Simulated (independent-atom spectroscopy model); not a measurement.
## X-ray reflectivity of TiO₂ / WS₂ / TiSi₂ / Ni / GaN

Calculated: specular X-ray reflectivity by Parratt recursion with Névot-Croce roughness and Henke factors; no beam divergence or background; θ is the grazing angle of incidence, not 2θ. Photon energy 17479.3 eV; layers from the top.

```tsv
layer	density (g/cm³)	thickness (nm)	roughness of its top (nm)
TiO₂	3.9	24.9	0.84
WS₂	6.9	5.32	0.28
TiSi₂	3.69	6.12	0.66
Ni	8.01	10.6	0.73
GaN	6.15	substrate	0.69
```

| θ (°) | log₁₀ R |
| --- | --- |
| 0.06 | -0.01 |
| 0.07 | -0.01 |
| 0.08 | -0.01 |
| 0.09 | -0.01 |
| 0.1 | -0.01 |
| 0.11 | -0.02 |
| 0.12 | -0.03 |
| 0.13 | -0.06 |
| 0.14 | -0.43 |
| 0.15 | -0.24 |
| 0.16 | -0.42 |
| 0.17 | -0.76 |
| 0.18 | -0.43 |
| 0.19 | -0.66 |
| 0.2 | -0.63 |
| 0.21 | -0.55 |
| 0.22 | -0.72 |
| 0.23 | -1.20 |
| 0.24 | -1.80 |
| 0.25 | -1.81 |
| 0.26 | -1.71 |
| 0.27 | -1.68 |
| 0.28 | -1.84 |
| 0.29 | -2.42 |
| 0.3 | -3.32 |
| 0.31 | -2.50 |
| 0.32 | -2.53 |
| 0.33 | -3.55 |
| 0.34 | -2.95 |
| 0.35 | -2.35 |
| 0.36 | -2.28 |
| 0.37 | -2.58 |
| 0.38 | -3.25 |
| 0.39 | -3.26 |
| 0.4 | -2.99 |
| 0.41 | -3.06 |
| 0.42 | -3.31 |
| 0.43 | -3.56 |
| 0.44 | -3.96 |
| 0.45 | -4.45 |

The reflectivity stays below one half from 0.16° on. Away from its ends the grid shows 7 minima deeper than 0.02 in log₁₀ R, and log₁₀ R is -4.5 at 0.45°.
